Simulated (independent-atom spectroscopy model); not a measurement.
**Microprobe k-ratios of GdRuC₂**

Material: GdRuC₂, density 8.878 g/cm³ (from a DFT-relaxed cell). k-ratios are calculated against notional pure-element standards by Monte Carlo with 8000 tracks; absorption is included, secondary fluorescence is not, and H to Be give no line. Absorption of lines under 1 keV comes from tables that are poor there, so their k-ratios are uncertain by tens of per cent; lines near an edge of the matrix are ill-defined too.

Input settings:

```yaml
task: "epma"
elements: ["Gd", "Ru", "C"]
counts: [1, 1, 2]
density: 8.878   # g/cm^3
beam_energy: 25.0   # keV
take_off_angle: 40   # deg
```

Beam 25 keV at normal incidence, take-off angle 40°.

| line | mass share (%) | k-ratio | k / mass fraction | escaping fraction | mean depth (nm) |
| --- | --- | --- | --- | --- | --- |
| Gd Lα | 55.7 | 0.506 | 0.91 | 0.87 | 390 |
| Ru Lα | 35.8 | 0.260 | 0.73 | 0.51 | 450 |
| C Kα | 8.5 | 0.0488 | 0.57 | 0.08 | 500 |

Run: 1.0 s of CPU time on 1 thread of Intel(R) Xeon(R) Processor @ 2.60GHz (shared host), peak memory 0.87 GiB. The time includes the standards where they had not yet been cached.
